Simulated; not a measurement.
Si₂N₂O:
```yaml
crystal:
  lattice:
    - [4.46070, -2.75865, 0.00000]
    - [4.46070, 2.75865, 0.00000]
    - [0.00000, 0.00000, 4.86515]
  atoms:
    - { symbol: Si, position: [0.02568, 0.32748, 0.27106] }
    - { symbol: Si, position: [0.97432, 0.67252, 0.77106] }
    - { symbol: Si, position: [0.67252, 0.97432, 0.27106] }
    - { symbol: Si, position: [0.32748, 0.02568, 0.77106] }
    - { symbol: N, position: [0.09414, 0.34221, 0.61622] }
    - { symbol: N, position: [0.90586, 0.65779, 0.11622] }
    - { symbol: N, position: [0.65779, 0.90586, 0.61622] }
    - { symbol: N, position: [0.34221, 0.09414, 0.11622] }
    - { symbol: O, position: [0.78792, 0.21208, 0.21818] }
    - { symbol: O, position: [0.21208, 0.78792, 0.71818] }
```

Tensor components refer to the Cartesian frame of this cell.

Task: Give the high-frequency dielectric tensor and the Born effective charge tensors of the independent atoms from DFPT, PBEsol (plane waves, PAW).

Result: 
ε∞:
```
3.18  0.00  0.00
0.00  3.44  0.00
0.00  0.00  3.59
```
Z* of atom 1 (Si), rows: field, columns: displacement, in e:
```
 3.30   0.00   0.04
 0.39   3.28  -0.02
-0.11   0.00   3.42
```
Z* of atom 5 (N), rows: field, columns: displacement, in e:
```
-1.55  -0.51  -0.32
-0.55  -2.68   0.09
-0.24   0.13  -2.79
```
Z* of atom 9 (O), rows: field, columns: displacement, in e:
```
-3.50   0.00   0.00
 0.00  -1.20   0.03
 0.00  -0.02  -1.26
```

Static charges for comparison (Bader): Si1 +3.16, N5 -2.34, O9 -1.66 e. Born charges measure polarisation by displacement and can exceed these by far.

Space group Cmc2_1. The first step of the workflow began from a Materials Project structure, measured or hypothetical; the Crystallography Open Database files this formula in space group No. 36, but the cells were not matched. Its standing as an ambient phase is unchecked. The PBEsol relaxation kept the symmetry of its start; whether a distortion lowers the energy is not shown.

Potentials: the later of the program's two PAW sets.
